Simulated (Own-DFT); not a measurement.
# One cell, two functionals

Calculated results; nothing here was measured. They come from Own-DFT, an in-house plane-wave density functional program, since retired, whose code no person has reviewed. Each row is one single-point run on a periodic cell that was not relaxed, without spin or spin-orbit coupling.

Known limits, some of them of some rows only: forces on such cells failed a check on a denser k mesh; forces on such cells moved up to 12 meV/angstrom on a denser k mesh; forces on such cells passed a denser k mesh, each cell not checked; stress not checked against mesh or cutoff.

Each cell was run twice at the same cutoff, k mesh and smearing, with PBE and with PBEsol, on PseudoDojo norm-conserving files made for PBE. Atoms were moved at random from their sites; u is the rms move along one axis. Files made for PBEsol would give a somewhat different change.

| cell | atoms | volume (Å³/atom) | u (Å) | cutoff (hartree) | P with PBE (GPa) | P with PBEsol (GPa) | change (GPa) |
|---|---|---|---|---|---|---|---|
| C40 NbSi2 with two Nb on a Si site each (Nb14Si22) | 36 | 14.64 | 0.049 | 42 | 8.09 | 4.05 | -4.04 |
| C40 NbSi2 with two Nb on a Si site each (Nb14Si22) | 36 | 14.64 | 0.029 | 42 | 7.32 | 3.27 | -4.05 |
| C40 NbSi2 with two Nb on a Si site each (Nb14Si22) | 36 | 14.64 | 0.056 | 42 | 8.60 | 4.57 | -4.03 |
| D0_22 TiAl3 (Al30Ti10) | 40 | 15.63 | 0.099 | 42 | 5.17 | 3.27 | -1.91 |
| D0_22 TiAl3 (Al30Ti10) | 40 | 16.09 | 0.048 | 42 | -0.51 | -2.35 | -1.84 |
| D0_22 TiAl3 (Al30Ti10) | 40 | 15.63 | 0.048 | 42 | 2.55 | ? | ? |
| diamond-structure SiGeSn with randomly placed atoms (Ge52Si8Sn4) | 64 | 22.93 | 0.083 | 49 | 5.25 | 2.39 | -2.85 |
| diamond-structure SiGeSn with randomly placed atoms (Ge52Si8Sn4) | 64 | 22.70 | 0.055 | 49 | 5.51 | 2.61 | -2.90 |
| diamond-structure SiGeSn with randomly placed atoms (Ge52Si8Sn4) | 64 | 22.93 | 0.028 | 49 | 4.18 | 1.35 | -2.84 |
| wurtzite AlGaN with randomly placed atoms (Al9Ga27N36) | 72 | 11.17 | 0.081 | 42 | 11.68 | 6.73 | -4.96 |
| wurtzite AlGaN with randomly placed atoms (Al9Ga27N36) | 72 | 11.28 | 0.054 | 42 | 5.84 | 1.03 | -4.81 |
| wurtzite AlGaN with randomly placed atoms (Al9Ga27N36) | 72 | 11.79 | 0.051 | 42 | -2.32 | -6.80 | -4.48 |

## Worked reading

Mean change of pressure by composition, in GPa: AlGa3N4, -4.75; Nb7Si11, -4.04; Ge13Si2Sn, -2.86; Al3Ti, -1.87. At a fixed cell PBEsol gives the lower pressure, because it favours a smaller volume than PBE. Here the change varies more between materials than between cells of one material.

## Withheld value

Question: what PBEsol pressure should the Al30Ti10 cell with the blank give?

Adding the mean change of the cells with its composition, -1.87 GPa, to 2.55 gives 0.7 GPa. The calculation gave 0.64 GPa.
